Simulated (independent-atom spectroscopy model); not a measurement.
# X-ray reflectivity of Au / Si

Simulated: specular X-ray reflectivity by Parratt recursion with Névot-Croce roughness and Henke factors; no beam divergence or background; θ is the grazing angle of incidence, not 2θ. Photon energy 8047.8 eV; layers from the top.

```
layer  density (g/cm³)  thickness (nm)  roughness of its top (nm)
   Au            16.88            17.8                       0.12
   Si             2.33       substrate                       0.56
```

| θ (°) | log₁₀ R |
| --- | --- |
| 0.1 | -0.02 |
| 0.15 | -0.03 |
| 0.2 | -0.04 |
| 0.25 | -0.05 |
| 0.3 | -0.06 |
| 0.35 | -0.08 |
| 0.4 | -0.11 |
| 0.45 | -0.15 |
| 0.5 | -0.25 |
| 0.55 | -0.65 |
| 0.6 | -0.96 |
| 0.65 | -0.99 |
| 0.7 | -1.65 |
| 0.75 | -1.66 |
| 0.8 | -1.45 |
| 0.85 | -1.73 |
| 0.9 | -2.45 |
| 0.95 | -2.13 |
| 1 | -1.92 |
| 1.05 | -2.12 |
| 1.1 | -2.73 |
| 1.15 | -2.71 |
| 1.2 | -2.36 |
| 1.25 | -2.39 |
| 1.3 | -2.78 |
| 1.35 | -3.22 |
| 1.4 | -2.85 |
| 1.45 | -2.69 |
| 1.5 | -2.85 |
| 1.55 | -3.29 |
| 1.6 | -3.37 |
| 1.65 | -3.07 |
| 1.7 | -3.03 |
| 1.75 | -3.25 |
| 1.8 | -3.60 |
| 1.85 | -3.52 |
| 1.9 | -3.32 |
| 1.95 | -3.35 |
| 2 | -3.58 |
| 2.05 | -3.80 |
| 2.1 | -3.69 |
| 2.15 | -3.57 |
| 2.2 | -3.63 |
| 2.25 | -3.84 |
| 2.3 | -3.96 |
| 2.35 | -3.87 |
| 2.4 | -3.81 |
| 2.45 | -3.88 |
| 2.5 | -4.04 |
| 2.55 | -4.11 |
| 2.6 | -4.05 |
| 2.65 | -4.03 |
| 2.7 | -4.10 |
| 2.75 | -4.22 |
| 2.8 | -4.26 |
| 2.85 | -4.22 |
| 2.9 | -4.23 |
| 2.95 | -4.29 |
| 3 | -4.38 |
| 3.05 | -4.41 |

The reflectivity stays below one half from 0.55° on. Away from its ends the grid shows 10 minima deeper than 0.02 in log₁₀ R, and log₁₀ R is -4.4 at 3.05°.
